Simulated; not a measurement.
A short materials screen. Gaps differ from one level of theory to the next, and quantities that depend exponentially on the gap inherit the difference many times over.

Si is included as a familiar case. T = 400 K, k_BT = 0.03447 eV. HSE06 is the comparison here, not the truth.

Where the numbers come from: the r²SCAN gap: r²SCAN, on the r²SCAN cell; the HSE06 gap: HSE06, on the r²SCAN cell.

Runs started from generated or typed cells of the structure named: CdIn2O4; Si. Whether these are the forms stable at ambient conditions was not checked: Lu2CdS4 (spinel); KLuS2 (R-3m, hR4). Spin–orbit coupling is left out unless named; in separate runs it moves the gap by KLuS2 (R-3m, hR4) −0.05 eV (r²SCAN); it moves the gap of CdIn2O4, Lu2CdS4 (spinel) by under 0.05 eV.

```
crystal                       r²SCAN gap (eV)  HSE06 gap (eV)
----------------------------  ---------------  --------------
CdIn2O4 (spinel)                         1.57            2.53
Lu2CdS4 (spinel)                         1.56            2.14
KLuS2 (R-3m, hR4)                        2.70            3.31
Si (diamond type), reference             0.77            1.14
```

Definitions used: opening = HSE06 − r²SCAN; ratio = HSE06/r²SCAN; n_i ∝ exp(−E_g/2k_BT), so decades = opening/(2k_BT ln 10); edge shift = 1239.8 nm × (1/first gap − 1/last gap).

Q: From the table, find gap opening, ratio, change in n_i and edge shift for Lu2CdS4 (spinel).

A: 
1. gap opening: 2.14 − 1.56 = 0.580 eV
2. ratio: 2.14/1.56 = 1.37
3. change in n_i: 0.580/(2 × 0.03447 × 2.3026) = 3.7 decades
4. edge shift: 1239.8/1.56 − 1239.8/2.14 = 215 nm

Q: Which order results for gap opening (highest first)?

A: The same steps for every row:

| crystal | opening (eV) | ratio | change in n_i (decades) | edge shift (nm) |
|---|---|---|---|---|
| CdIn2O4 (spinel) | 0.960 | 1.61 | 6.0 | 300 |
| Lu2CdS4 (spinel) | 0.580 | 1.37 | 3.7 | 215 |
| KLuS2 (R-3m, hR4) | 0.610 | 1.23 | 3.8 | 84.6 |
| Si (diamond type), reference | 0.370 | 1.48 | 2.3 | 523 |

In order of gap opening, highest first: CdIn2O4 (0.960 ± 0.099), KLuS2 (R-3m, hR4) (0.610 ± 0.099) ≈ Lu2CdS4 (spinel) (0.580 ± 0.099), Si (0.370 ± 0.099). The ± follows from allowances picked for this note (r²SCAN gap 0.07 eV, HSE06 gap 0.07 eV), carried to first order and added in quadrature; ≈ joins neighbours closer than their two ± added in quadrature.

All gaps of a row belong to one cell; the dearer levels use coarser meshes. Where several phases of a formula are at hand, those over 0.1 eV/atom above the lowest were not drawn (by r²SCAN where it compared them, else by the largest value; a layered or molecular lowest phase counts only with a dispersion term); other phases could lie lower still. Crystals of Pb, Bi, Tl or Hg, those whose gap spin–orbit coupling moves by over 0.3 eV, and those of Te, I or Sb with no such test at hand were not drawn. The rows are a sample and no shortlist: familiar crystals first, some related and some not, whatever their agreement with measurement; tables with many equal figures were not kept. Limits of the draw: first gap over 0.2 eV; no magnets, V to Ni, Ru, Rh, Os or Ir; no unfamiliar magnets, and cubic perovskites only if shown or known to be stable. As a rule kept out of such tables: 4f compounds (other than those of Lu, whose 4f shell is full), open-shell compounds run without a Hubbard term, cells found unstable in the tests at hand, cells close to a higher symmetry, and runs set to a pressure or over 12 % in volume from the crystal's fullest run.
